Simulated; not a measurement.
Sb2O3 with Ba replacing Sb, one structure, two calculations

Cell: a cell of Sb2O3 (space group Fd-3m) built from a structure deposited in the COD, with the ions relaxed around the defect (PBE).

Space group R3m:H (No. 160); a = 7.8772, c = 19.2950 Å, γ = 120.00°.

```csv
site,Wyckoff,site symmetry,x,y,z
Ba,3a,3m,0.0000,0.0000,0.1359
Sb2,9b,.m,0.6513,0.8256,0.4467
Sb3,9b,.m,0.8268,0.1732,0.2971
Sb6,3a,3m,0.0000,0.0000,0.6271
O9,9b,.m,0.5806,0.7903,0.6172
O10,9b,.m,0.8724,0.7449,0.6788
O11,9b,.m,0.3241,0.1621,0.4011
O12,9b,.m,0.1274,0.2549,0.8048
```

One atom of each set is listed; the run and its k-mesh use a cell of 20 atoms with edges of 7.88, 7.88, 7.88 Å.

First run. Computed with an electronic-structure code: DFT, PBE, plane waves and PAW, scalar-relativistic, collinear spin, 420 eV cutoff, Γ-centred 3×3×3 k-points, Fermi–Dirac smearing 0.01 eV. Start moments as typed (μB): 1 on each Ba, none on the rest.

| site | V_zz (10²¹ V/m²) | η | m (μB) |
| --- | --- | --- | --- |
| Ba | 17.17 | 0.00 | 0.00 |
| Sb2 | -24.3 | 0.06 | 0.03 |
| Sb3 | -34.4 | 0.37 | 0.00 |
| Sb6 | -35.7 | 0.00 | 0.00 |
| O9 | 11.06 | 0.68 | 0.01 |
| O10 | 9.69 | 0.98 | 0.00 |
| O11 | 6.54 | 0.77 | 0.10 |
| O12 | 10.65 | 0.66 | 0.06 |

Second run. The same atoms and settings, except that the functional is r2SCAN and the cutoff is 500 eV.

(1) Given the first result, estimate the second.

## Answers

(1) 

```tsv
site	V_zz	η	change of V_zz	m (μB)
Ba	17.38	0.00	+0.21	0.00
Sb2	-26.4	0.05	-2.11	0.03
Sb3	-36.6	0.35	-2.27	0.00
Sb6	-37.8	0.00	-2.09	0.00
O9	11.28	0.66	+0.22	0.01
O10	9.98	0.98	+0.29	0.00
O11	6.83	0.75	+0.29	0.11
O12	11.05	0.64	+0.40	0.07
```

The largest change of V_zz is on Sb3, from -34.4 to -36.6. In per cent, |V_zz| changes by +1 on Ba, +6 to +9 on Sb, +2 to +4 on O (all sites that start above 2).

The defect repeats with the cell of 20 atoms, so it feels its images: sites between two images don't show the values beside a lone defect, and zeros or small values of η there can come from the images' arrangement. O and Sb carry a gradient in the pure host already, so the values there aren't the defect's effect alone. The relaxation keeps the site symmetry 3m of the start, so the impurity can move only along its axis; a distortion that would localise the partly filled state isn't explored. The defect cell has no gap above 0.1 eV on its mesh, so the values can hang on the smearing and the k-mesh. Without spin–orbit coupling (the program notes it for Ba and Sb) the gradients can shift by some per cent, and by up to a factor of two, as the program warns. With these PAW files V_zz is typically within 2 to 3 % of all-electron values, but misses above 10 % occur on Sb. The run lost most of its start moments on Ba; a state with other moments may lie lower.
For the second run: The program didn't check the stability of this electronic state in full, so a lower one may lie near.

Of two timed runs behind this (inputs of 20 atoms), the shorter took 3.7 min of wall time and the longer 12 min, on one thread of Arm Neoverse V2. Launch command: `dft run input.yaml --threads 1 --pin off --max-ram 3072MiB --backend cpu --events-out ev --progress --plain --runs-dir out`. The machines were shared, and the program was a development build.
